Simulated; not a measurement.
Here is the system:

Ti$_{3}$AlC:
```cif
data_CAlTi3
_chemical_formula_sum 'Ti3 Al1 C1'
_space_group_name_H-M_alt 'P 1'
_space_group_IT_number 1
_cell_length_a 4.13998
_cell_length_b 4.13998
_cell_length_c 4.13998
_cell_angle_alpha 90.000
_cell_angle_beta 90.000
_cell_angle_gamma 90.000
loop_
_space_group_symop_operation_xyz
  'x, y, z'
loop_
_atom_site_label
_atom_site_type_symbol
_atom_site_fract_x
_atom_site_fract_y
_atom_site_fract_z
_atom_site_occupancy
Ti1 Ti 0.50000 0.50000 0.00000 1
Ti2 Ti 0.00000 0.50000 0.50000 1
Ti3 Ti 0.50000 0.00000 0.50000 1
Al1 Al 0.00000 0.00000 0.00000 1
C1 C 0.50000 0.50000 0.50000 1
```

This is the PBEsol-relaxed structure.

All from the unnamed program at the PBEsol level (PAW), unless another level is named. Predict the electronic character.

metallic (no gap).

What about the formation energy from the elements (no fitted shifts)?

-0.63 eV/atom.

And the density of states at the Fermi level?

0.55 states/eV per atom (mean over ±0.08 eV).

Space group Pm-3m (anti-perovskite). The workflow started from a Materials Project entry (that database holds measured and hypothetical structures alike); the Crystallography Open Database copy checked does not list it. Whether it is the stable phase at ambient conditions was not checked. The PBEsol relaxation kept the symmetry of its start; of distortions, only those at the zone centre were tested. The run is not spin-polarised. The references are the lowest solids computed at this level, not always the standard phases.

Potentials: the earlier of the program's two PAW sets. The files were generated under PBE; for other functionals the program regenerates the frozen cores, and for LDA and PBEsol the local potential too.
